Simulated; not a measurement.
TiSe$_{2}$ (CdI2 type)

```yaml
crystal:
  lattice:
    - [6.87521, 0.00000, 0.00000]
    - [-1.71880, 2.97705, 0.00000]
    - [0.00000, 0.00000, 5.80742]
  atoms:
    - { symbol: Ti, position: [0.00000, 0.00000, 0.00000] }
    - { symbol: Ti, position: [0.50000, 0.00000, 0.00000] }
    - { symbol: Se, position: [0.16667, 0.66667, 0.26492] }
    - { symbol: Se, position: [0.66667, 0.66667, 0.26492] }
    - { symbol: Se, position: [0.33333, 0.33333, 0.73508] }
    - { symbol: Se, position: [0.83333, 0.33333, 0.73508] }
```

The atoms are displaced by Q × the pattern below (from a DFPT mode at M = (0.5, 0.0, 0.0), largest move 1; Q in Å), at fixed cell. (q is in reciprocal vectors of the primitive cell; the cell shown is doubled to hold the pattern.)

| atom | x | y | z |
|---|---|---|---|
| Ti1 | -0.066 | -0.038 | 0.997 |
| Ti2 | 0.066 | 0.038 | -0.997 |
| Se3 | 0.599 | 0.346 | 0.399 |
| Se4 | -0.599 | -0.346 | -0.399 |
| Se5 | -0.599 | -0.346 | -0.399 |
| Se6 | 0.599 | 0.346 | 0.399 |

Level of theory: LDA (plane waves to 420 eV, PAW, scalar-relativistic). k mesh 8×16×8 (Γ-centred), Fermi-Dirac smearing 0.05 eV. The energy includes the smearing's −TS. With partly filled bands, energies and forces of such displacements shift with the k mesh and the smearing. TiSe2 is run without spin polarisation. TiSe2 was relaxed with its symmetry unable to fall. The zero of ΔE is the undisplaced structure.

| Q (Å) | ΔE (meV/cell) |
|---|---|
| -0.100 | 79 |
| -0.067 | 35 |
| -0.033 | 9 |
| 0.000 | 0 |
| 0.033 | 9 |
| 0.067 | 35 |
| 0.100 | 79 |

Problem. Which DFPT wavenumber at M = (0.5, 0.0, 0.0) belongs to this mode?
A. 314 cm⁻¹
B. 196 cm⁻¹
C. 229 cm⁻¹
D. 120 cm⁻¹

Solution. D, 120 cm⁻¹. The curvature of the scan gives 120 cm⁻¹

(A displaced cell: forces are minus the slopes of the energy, force constants its curvatures, and phonons follow from these.)
